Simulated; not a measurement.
BF3 on the (110) surface of Mo, space group Im-3m (No. 229) (top face towards +c; held atoms: 1, 2, 3, 4), one molecule per 27.7 Å². Starting structure (flat, lowest atom B over a hollow Mo-Mo-Mo site; the molecule's atoms stand last):

```xyz
16
Lattice="5.4217 0.0000 0.0000 -1.8072 5.1116 0.0000 0.0000 0.0000 22.4268" Properties=species:S:1:pos:R:3 pbc="T T T"
Mo    0.9036    1.2779    8.0000
Mo    0.0000    3.8337    8.0000
Mo    3.6145    1.2779    8.0000
Mo    2.7108    3.8337    8.0000
Mo    1.8072    2.5558   10.1439
Mo    2.7108    0.0000   10.1439
Mo   -0.9036    2.5558   10.1439
Mo    0.0000    0.0000   10.1439
Mo    2.7108    3.8337   12.2876
Mo    3.6145    1.2779   12.2876
Mo    0.0000    3.8337   12.2876
Mo    0.9036    1.2779   12.2876
B     3.9157    2.9818   15.1076
F     2.6077    2.8043   15.1076
F     4.4160    4.2033   15.1076
F     4.7233    1.9377   15.1076
```

The calculation used DFT PBE+D3(BJ), scalar-relativistic, plane waves, PAW. Cutoff 420 eV; k points 4×4×1 on the computed 16-atom cell (Γ-centred); Gaussian smearing, width 0.10 eV; no spin polarisation. The cell repeats along c with a dipole correction in the vacuum.

E_ads is per molecule, from the clean relaxed slab and the free relaxed molecule; negative means bound; no zero-point or thermal terms, forces under 0.04 eV/Å, and the free molecule is spin-polarised where open-shell. Heights count from the highest slab atom.

**Question.** What does it relax to?

**Answer.** E_ads = -0.83 eV; the molecule stays whole. Final structure after 19 steps:

```
CELL_PARAMETERS angstrom
5.42169 0.00000 0.00000
-1.80723 5.11162 0.00000
0.00000 0.00000 22.42680
ATOMIC_POSITIONS crystal
Mo 0.25000 0.25000 0.35672
Mo 0.25000 0.75000 0.35672
Mo 0.75000 0.25000 0.35672
Mo 0.75000 0.75000 0.35672
Mo 0.50053 0.49970 0.45334
Mo 0.50151 0.99875 0.45194
Mo 0.99980 0.50081 0.45289
Mo 0.00051 0.99971 0.45330
Mo 0.74986 0.75051 0.54881
Mo 0.75207 0.24859 0.55063
Mo 0.25205 0.74888 0.55075
Mo 0.25480 0.24545 0.54636
B 0.92220 0.57661 0.63592
F 0.77245 0.72558 0.65694
F 0.18733 0.68543 0.65403
F 0.81339 0.31125 0.65395
```

Each end is the local minimum that its start leads to.

Spin polarisation was left out, and a magnetic state may lie lower.

Wall-clock times, where recorded: PBE+D3(BJ) cell relaxation, 1.8 s; PBE+D3(BJ) single point (3 runs, 4 to 16 atoms), 2.6 to 18 s each; PBE+D3(BJ) relaxation (4 runs, 12 to 16 atoms), 21 s to 16 min each. They ran on 4 threads of Arm Neoverse V1 or Intel Xeon 6975P-C (Granite Rapids). Launch command: `dft run input.yaml --threads 4 --pin off --max-ram 10240MiB --backend cpu --events-out ev --progress --plain --runs-dir out`. Each time covers all that its run computed. The hosts were shared, and the program was a development build.
